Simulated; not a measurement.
The relaxed structure here is a generated cell of Lu: the first start was made by placing the elements on the sites of a structure type, and the end was not matched to a known phase here, so it may be hypothetical. Known forms of Lu include space group No. 194.

A relaxed structure of Lu. Space group R-3m (No. 166). Level of theory: r2SCAN (plane waves to 500 eV, PAW, scalar-relativistic).

```cif
data_Lu36
_chemical_formula_sum 'Lu36'
_space_group_name_H-M_alt 'R-3m :H'
_space_group_IT_number 166
_space_group_name_Hall '-R 3 2"'
_cell_length_a 7.53726
_cell_length_b 7.53726
_cell_length_c 26.42885
_cell_angle_alpha 90.000
_cell_angle_beta 90.000
_cell_angle_gamma 120.000
loop_
_atom_site_label
_atom_site_type_symbol
_atom_site_symmetry_multiplicity
_atom_site_Wyckoff_symbol
_atom_site_fract_x
_atom_site_fract_y
_atom_site_fract_z
_atom_site_occupancy
Lu1 Lu 18 h 0.35136 0.17568 0.10321 1
Lu2 Lu 18 h 0.19735 0.39471 0.02585 1
```
(The calculation used a cell of 12 atoms; values per cell refer to that cell.)

```json
{
  "volume_per_atom": "36.12 Å³",
  "band_gap": "zero (metallic)",
  "Density of states at the Fermi level": "about 1.1 states/eV/atom (0.05 eV Fermi–Dirac broadening, 6×6×6 k-mesh)",
  "shortest_distances": "Lu–Lu 2.92 Å",
  "k-mesh": "6×6×6"
}
```

Band energies at high-symmetry points (eV from the Fermi level; labels of this space group; no spin-orbit coupling), from −5 eV up to 3.0 eV:

```csv
point,energies
Γ,-4.99 -4.99 -4.98 -4.98 -4.97 -4.97 -4.95 -4.95 -4.95 -4.95 -4.95 -4.95 -4.94 -4.93 -4.93 -4.93 -4.93 -4.91 -4.91 -4.91 -4.91 -4.90 -4.89 -4.89 -4.89 -4.88 -4.88 -4.88 -4.88 -4.87 -4.87 -4.87 -4.87 -4.87 -4.86 -4.86 -4.86 -4.85 -4.85 -4.85 -4.84 -3.21 -2.87 -1.85 -1.85 -1.76 -1.76 -1.71 -1.71 -1.14 -1.14 -0.99 -0.93 -0.93 -0.67 -0.67 -0.33 -0.33 -0.30 0.25 0.28 0.28 0.50 0.50 0.74 0.99 1.17 1.17 1.50 1.53 1.53 1.72 1.96 2.38 2.38 2.61 2.62 2.70 2.70
T,-4.99 -4.99 -4.98 -4.98 -4.97 -4.97 -4.95 -4.95 -4.95 -4.95 -4.95 -4.95 -4.94 -4.93 -4.93 -4.93 -4.93 -4.91 -4.91 -4.91 -4.91 -4.89 -4.89 -4.89 -4.89 -4.88 -4.88 -4.88 -4.88 -4.87 -4.87 -4.87 -4.87 -4.87 -4.86 -4.86 -4.86 -4.85 -4.85 -4.85 -4.84 -4.41 -2.37 -2.37 -1.83 -1.78 -1.49 -1.16 -1.16 -1.14 -1.09 -1.09 -0.80 -0.72 -0.72 -0.72 -0.22 -0.12 -0.12 0.24 0.26 0.26 0.29 0.29 0.68 0.86 1.18 1.18 1.34 1.34 1.38 1.73 2.38 2.45 2.45 2.67 2.67 2.70 2.80
H2,-4.98 -4.98 -4.97 -4.96 -4.96 -4.95 -4.95 -4.95 -4.94 -4.94 -4.93 -4.93 -4.92 -4.92 -4.92 -4.92 -4.91 -4.91 -4.91 -4.91 -4.90 -4.89 -4.89 -4.89 -4.89 -4.88 -4.88 -4.88 -4.87 -4.87 -4.87 -4.86 -4.86 -4.86 -4.85 -4.85 -4.85 -4.85 -4.85 -3.99 -3.85 -3.79 -3.28 -2.45 -2.06 -1.34 -1.16 -1.15 -0.98 -0.88 -0.65 -0.39 -0.31 -0.20 -0.19 -0.09 0.00 0.05 0.26 0.43 0.45 0.45 0.50 0.64 0.67 0.86 1.00 1.14 1.18 1.41 1.65 1.75 1.82 1.84 1.99 2.08 2.15 2.23 2.43 2.66 2.90 2.95
H0,-4.98 -4.98 -4.97 -4.96 -4.96 -4.95 -4.95 -4.95 -4.94 -4.94 -4.93 -4.93 -4.92 -4.92 -4.92 -4.92 -4.91 -4.91 -4.91 -4.91 -4.90 -4.89 -4.89 -4.89 -4.89 -4.88 -4.88 -4.88 -4.87 -4.87 -4.87 -4.86 -4.86 -4.86 -4.85 -4.85 -4.85 -4.85 -4.85 -3.99 -3.85 -3.79 -3.28 -2.45 -2.06 -1.34 -1.16 -1.15 -0.98 -0.88 -0.65 -0.39 -0.31 -0.20 -0.19 -0.09 0.00 0.05 0.26 0.43 0.45 0.45 0.50 0.64 0.67 0.86 1.00 1.14 1.18 1.41 1.65 1.75 1.82 1.84 1.99 2.08 2.15 2.23 2.43 2.66 2.90 2.95
L,-5.00 -4.98 -4.98 -4.97 -4.97 -4.96 -4.95 -4.95 -4.94 -4.94 -4.94 -4.94 -4.93 -4.93 -4.93 -4.92 -4.92 -4.91 -4.91 -4.90 -4.90 -4.90 -4.90 -4.89 -4.89 -4.88 -4.88 -4.88 -4.88 -4.87 -4.87 -4.87 -4.87 -4.86 -4.86 -4.85 -4.85 -4.85 -4.85 -4.84 -4.40 -4.23 -2.87 -2.59 -2.31 -2.08 -1.91 -1.78 -1.27 -1.05 -0.86 -0.79 -0.46 -0.37 -0.24 -0.23 -0.14 -0.07 0.15 0.35 0.36 0.60 0.65 0.67 0.81 0.85 0.89 0.96 1.21 1.27 1.32 1.37 1.54 1.77 1.89 1.99 2.01 2.16 2.52 2.67 2.67 2.84
S0,-4.98 -4.98 -4.97 -4.96 -4.96 -4.95 -4.95 -4.95 -4.94 -4.93 -4.93 -4.93 -4.93 -4.92 -4.92 -4.92 -4.91 -4.91 -4.91 -4.91 -4.90 -4.90 -4.89 -4.89 -4.89 -4.88 -4.88 -4.88 -4.87 -4.87 -4.87 -4.86 -4.86 -4.86 -4.85 -4.85 -4.85 -4.85 -4.85 -3.95 -3.92 -3.74 -3.11 -2.71 -1.98 -1.43 -1.18 -1.06 -0.92 -0.92 -0.71 -0.35 -0.30 -0.25 -0.17 -0.12 0.04 0.09 0.30 0.36 0.46 0.48 0.51 0.58 0.82 0.92 0.93 1.07 1.22 1.38 1.57 1.75 1.75 1.89 2.02 2.05 2.19 2.21 2.46 2.54 2.96
S2,-4.98 -4.98 -4.97 -4.96 -4.96 -4.95 -4.95 -4.95 -4.94 -4.93 -4.93 -4.93 -4.93 -4.92 -4.92 -4.92 -4.91 -4.91 -4.91 -4.91 -4.90 -4.90 -4.89 -4.89 -4.89 -4.88 -4.88 -4.88 -4.87 -4.87 -4.87 -4.86 -4.86 -4.86 -4.85 -4.85 -4.85 -4.85 -4.85 -3.95 -3.92 -3.74 -3.11 -2.71 -1.98 -1.43 -1.18 -1.06 -0.92 -0.92 -0.71 -0.35 -0.30 -0.25 -0.17 -0.12 0.04 0.09 0.30 0.36 0.46 0.48 0.51 0.58 0.82 0.92 0.93 1.07 1.22 1.38 1.57 1.75 1.75 1.89 2.02 2.05 2.19 2.21 2.46 2.54 2.96
F,-5.00 -4.98 -4.97 -4.97 -4.97 -4.96 -4.95 -4.95 -4.94 -4.94 -4.94 -4.94 -4.93 -4.93 -4.93 -4.92 -4.92 -4.91 -4.91 -4.90 -4.90 -4.90 -4.90 -4.89 -4.89 -4.88 -4.88 -4.88 -4.88 -4.87 -4.87 -4.87 -4.87 -4.86 -4.86 -4.85 -4.85 -4.85 -4.85 -4.84 -4.25 -4.07 -3.39 -3.00 -2.69 -1.98 -1.28 -1.16 -1.10 -0.92 -0.74 -0.69 -0.64 -0.55 -0.25 -0.22 -0.16 0.04 0.07 0.24 0.26 0.35 0.47 0.59 0.72 0.86 0.86 1.01 1.23 1.27 1.35 1.57 1.82 1.89 1.90 2.06 2.12 2.27 2.39 2.44 2.66 2.77 2.85 2.94 2.95
```

No spin polarisation in the result.

The run could not lose the symmetry of its start, so the end can be a saddle point.
